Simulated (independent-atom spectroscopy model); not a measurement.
Model calculation of the specular X-ray reflectivity by Parratt recursion with Névot-Croce roughness and Henke factors; no beam divergence or background; θ is the grazing angle of incidence, not 2θ. Photon energy 8047.8 eV (λ = 1.5406 Å).

Q: A film of BN lies on MgO (density 3.58 g/cm³, roughness 0.58 nm). What thickness, density and surface roughness give this curve?

```csv
θ (°),log₁₀ R
0.1,0.00
0.15,0.00
0.2,0.00
0.25,-0.03
0.3,-1.29
0.35,-1.42
0.4,-1.63
0.45,-2.00
0.5,-2.62
0.55,-4.11
0.6,-3.48
0.65,-2.99
0.7,-2.91
0.75,-3.04
0.8,-3.36
0.85,-4.00
0.9,-5.67
0.95,-4.23
1,-3.86
1.05,-3.79
1.1,-3.92
1.15,-4.24
1.2,-4.90
1.25,-5.99
1.3,-4.91
1.35,-4.58
1.4,-4.52
1.45,-4.65
1.5,-4.98
1.55,-5.64
1.6,-6.39
1.65,-5.55
1.7,-5.24
1.75,-5.20
1.8,-5.33
1.85,-5.65
1.9,-6.30
1.95,-6.84
2,-6.17
2.05,-5.90
```

A: The curve was made with thickness 12.6 nm, density 1.99 g/cm³ and roughness 0.51 nm. In a fit the fringe spacing fixes the thickness, the fringe contrast the density (the film is lighter than the substrate, whose critical angle can dominate), and the decay at high angle the roughness. Three successive clear minima on this grid, from 1.25° to 1.95°, give λ/(2Δsin θ) ≈ 13 nm without a refraction correction.
